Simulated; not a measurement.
All numbers below come from DFT PBE, scalar-relativistic, plane waves, PAW. Cutoff 420 eV, Γ-centred meshes of about 0.25 Å⁻¹ or finer for metals and 0.3 Å⁻¹ for insulators (2π included), Gaussian smearing. No spin polarisation.

Relaxed structures of CdS, with energies over the first row. Coordination counts S atoms around Cd (those within 1.25 times the shortest such distance or 1.15 times the sum of covalent radii, 1.27 where that leaves under three).

| # | form | sites | V (Å³/atom) | coordination | ΔE (meV/atom) |
| --- | --- | --- | --- | --- | --- |
| 1 | wurtzite type, P6_3mc | Cd 2b; S 2b | 26.0 | Cd 4 | 0 |
| 2 | zinc blende type, F-43m | Cd 4c; S 4a | 26.0 | Cd 4 | 1 |

A further structure, relaxed alike:

```cif
data_structure
_symmetry_space_group_name_H-M 'I4mm'
_symmetry_Int_Tables_number 107
_cell_length_a 3.7193
_cell_length_b 3.7193
_cell_length_c 6.4940
_cell_angle_alpha 90.000
_cell_angle_beta 90.000
_cell_angle_gamma 90.000
_cell_volume 89.83
loop_
_atom_site_label
_atom_site_type_symbol
_atom_site_symmetry_multiplicity
_atom_site_Wyckoff_symbol
_atom_site_fract_x
_atom_site_fract_y
_atom_site_fract_z
_atom_site_occupancy
Cd1 Cd 2 a 0.00000 0.00000 0.01629 1
S1 S 2 a 0.00000 0.00000 0.41171 1
```

Question: Place it among the others.

Answer: It is the highest, 131 meV/atom above row 1, with space group I4mm (No. 107) and 22.5 Å³/atom. Counting S atoms around Cd, this cell has Cd 5 and row 1 has Cd 4. Cd has 5 S at 2.57–2.72 Å; S has 5 Cd at 2.57–2.72 Å.

With atoms moved at random, row 1 and row 2 came back. The further cell had no clear such test and can be a saddle point. Row 2 has the structure into which a cell as deposited in COD relaxes.

Wall-clock times, where recorded: PBE cell relaxation (5 runs, 2 to 4 atoms), 3.7 to 26 s each on one thread; PBE phonon run, 46 s on 3 threads. They ran on AMD EPYC 9R45 (Zen 5). Launch command of the longest: `dft run input.yaml --threads 3 --pin off --max-ram 7680MiB --backend cpu --events-out ev --progress --plain --runs-dir out`. Each time covers all that its run computed. The hosts were shared, so the times are rough. The program was a development build.
